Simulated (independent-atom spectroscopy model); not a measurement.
# CaRhO₃: calculated X-ray and electron spectroscopy data

Density 5.697 g/cm³ (from a DFT-relaxed cell); formula mass 191 g/mol; mass fractions Ca 21.0 %, Rh 53.9 %, O 25.1 %.

**Photoelectron survey.** Simulated without chemical shifts from Dirac-Slater cross sections, dipole angular factors and TPP-2M paths; analyser transmission is flat. The TPP-2M gap parameter is set to 0, which shortens the paths if the solid is an insulator. At this photon energy non-dipole terms are ignored and TPP-2M is extrapolated. Listed are full shells bound by more than 14 eV, with kinetic energy above 150 eV and area above 1 % of the strongest (a doublet is listed only if both partners pass the cuts on binding and kinetic energy, and then whole if its stronger partner passes 1 %); Auger lines and the 2s levels of N, O and F are left out, and shallow levels are bands in real solids.

Conditions: photon energy 9251.7 eV, 54.7° between source and analyser.

```tsv
binding energy (eV)	assignment	relative intensity
44.3	Ca 3s	1.2
47.3	Rh 4p3/2	3.4
50.5	Rh 4p1/2	2.0
81.4	Rh 4s	3.9
307.2	Rh 3d5/2	3.5
311.9	Rh 3d3/2	2.5
346.2	Ca 2p3/2	1.9
349.7	Ca 2p1/2	1.0
438.4	Ca 2s	8.7
496.5	Rh 3p3/2	20.7
521.3	Rh 3p1/2	11.8
532.0	O 1s	9.5
628.1	Rh 3s	20.0
3004.0	Rh 2p3/2	100.0
3146.0	Rh 2p1/2	56.6
3412.0	Rh 2s	76.8
4038.5	Ca 1s	79.9
```

**X-ray fluorescence.** Calculated with the Sherman equation for a thick sample under monochromatic light: primary fluorescence only, ideal detector. Only a fixed set of main lines is modelled (Kα, Kβ; from Sc Lℓ, Lη, Lα, Lβ1-4,6,15, Lγ1-3; from Gd Mα and Mβ, which are rough), and Siegbahn partners within 80 eV are merged at their weighted mean. Lines under 1 keV or 0.3 % are left out.

Conditions: 20.216 keV photons, incidence 30°, take-off 60° from the surface.

```
energy (keV)  assignment  relative intensity  depth (μm)
       2.377       Rh Lℓ                 2.4         2.3
       2.519       Rh Lη                0.77         2.7
       2.696    Rh Lα1,2                87.3         3.2
       2.834      Rh Lβ1                34.0         3.6
       2.906    Rh Lβ3,4                22.1         3.8
       2.923      Rh Lβ6                0.73         3.9
       3.001   Rh Lβ2,15                 7.6         4.1
       3.144      Rh Lγ1                 1.2         1.8
       3.364    Rh Lγ2,3                 1.6         1.6
       3.690    Ca Kα1,2               100.0         1.8
       4.013    Ca Kβ1,3                15.4         2.2
```

The depth is the 1/e sampling depth of each line in this geometry.

**Core-loss edges.** Calculated core-loss signals from Born partial cross sections, each subshell integrated from its own tabulated edge; fine structure, white lines and giant resonances are missing. Listed are K, p, d and f edges from 35 to 3200 eV; where a pair is split by more than 0.35 of the window only the lower edge is given, and overlap of windows is ignored.

Conditions: 300 keV beam, collection semi-angle 10 mrad, window 100 eV.

| edge (eV) | assignment | relative intensity | cross section (b) |
| --- | --- | --- | --- |
| 47 | Rh N2,3 | 100.0 | 58400 |
| 307 | Rh M4,5 | 25.2 | 14700 |
| 346 | Ca L2,3 | 17.9 | 10500 |
| 496 | Rh M2,3 | 3.0 | 1780 |
| 532 | O K | 6.6 | 1290 |
| 3004 | Rh L3 | 0.054 | 31.5 |

**Photon attenuation.** Mixture-rule values, computed from tabulated elemental coefficients (Elam et al. 2002): photoabsorption, coherent and incoherent scattering.

```tsv
hν (keV)	μ/ρ (cm²/g)	half-value layer (mm)	photo (%)	coherent (%)	incoherent (%)
5.43	397.8	0.00306	99.3	0.7	0.0
10	77.82	0.0156	97.9	2.0	0.1
59.54	3.021	0.403	91.2	4.4	4.5
100	0.8008	1.52	77.2	6.7	16.1
120	0.5269	2.31	68.9	7.3	23.8
140.5	0.3792	3.21	60.3	7.7	32.0
150	0.3342	3.64	56.5	7.7	35.8
200	0.2077	5.86	39.3	7.3	53.5
356	0.1129	10.8	14.1	4.5	81.4
595	0.08106	15.0	5.2	2.3	92.5
```
